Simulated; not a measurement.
A starting guess for YTaN3:

```
CELL_PARAMETERS angstrom
      2.87016     1.65709     4.68540
     -2.87016     1.65709     4.68540
      0.00000    -3.31417     4.68540
ATOMIC_POSITIONS crystal
  Y  0.53577 0.53577 0.53577
  Y  0.03577 0.03577 0.03577
  Ta 0.78388 0.78388 0.78388
  Ta 0.28388 0.28388 0.28388
  N  0.00252 0.10456 0.55496
  N  0.55496 0.00252 0.10456
  N  0.10456 0.55496 0.00252
  N  0.05496 0.60456 0.50252
  N  0.60456 0.50252 0.05496
  N  0.50252 0.05496 0.60456
```

Q: What pressure and largest force component does plane-wave PAW PBE find here?

A: 0.0 GPa and 2.77 eV/Å.

Q: Cell and atoms are relaxed under the start's symmetry. What changes?

A: The volume shrinks by 2.8 % and the energy changes by -131 meV/atom; space group R3c. Structure at the end of this first relaxation, on a coarse k-mesh:
```
CELL_PARAMETERS angstrom
      2.81556     1.62556     4.73153
     -2.81556     1.62556     4.73153
      0.00000    -3.25112     4.73153
ATOMIC_POSITIONS crystal
  Y  0.52141 0.52141 0.52141
  Y  0.02141 0.02141 0.02141
  Ta 0.79259 0.79259 0.79259
  Ta 0.29259 0.29259 0.29259
  N  0.96106 0.14084 0.56579
  N  0.56579 0.96106 0.14084
  N  0.14084 0.56579 0.96106
  N  0.06579 0.64084 0.46106
  N  0.64084 0.46106 0.06579
  N  0.46106 0.06579 0.64084
```

The start of the workflow was typed in or built on a structure type; neither database checked (COD, Materials Project) lists it. Its standing as an ambient phase is unchecked. The cell was relaxed with PBE under the symmetry of its start; whether a distortion lowers the energy is not shown. No spin polarisation was allowed. Spin–orbit coupling is left out wherever it is not named.

Potentials: the earlier of the program's two PAW sets.
